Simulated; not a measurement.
ScF$_{3}$ (ReO3 type, space group No. 221) at seven volumes, the unnamed program at the PBE level (PAW), scaled uniformly. One row is withheld.

```tsv
V (Å³/atom)	P (GPa)	gap on the k-mesh (eV)
15.257	10.41	6.67
15.760	6.37	6.50
16.263	?	?
16.766	0.01	6.17
17.269	-2.47	6.01
17.772	-4.59	5.85
18.275	-6.38	5.70
```

Problem. Fit the shown pressures and predict the withheld one.

Solution. P = (3/2)B₀(x^(7/2) − x^(5/2))[1 + (3/4)(B′ − 4)(x − 1)] with x = (V₀/V)^(2/3). Least squares on the six rows gives V₀ = 16.768 Å³/atom, B₀ = 89.6 GPa, B′ = 4.39. At V = 16.263, x = 1.0206 and P = 2.93 GPa. The run itself gave 2.93 GPa.

Problem. Do the same for the gap.

Solution. A parabola in y = ln(V/V₀) gives E_g = 6.17 + (-5.4)y + (-1)y² eV; at y = -0.0306 that is 6.33 eV. The run gave 6.34 eV.

Space group Pm-3m (ReO3 type). The workflow started from a Materials Project entry (that database holds measured and hypothetical structures alike); the Crystallography Open Database files this formula in space group No. 221, but the cells were not matched. Its standing as an ambient phase is unchecked. The cell was relaxed with PBE under the symmetry of its start; its stability against distortions is not shown here. No spin polarisation was allowed.

Potentials: the later of the program's two PAW sets.
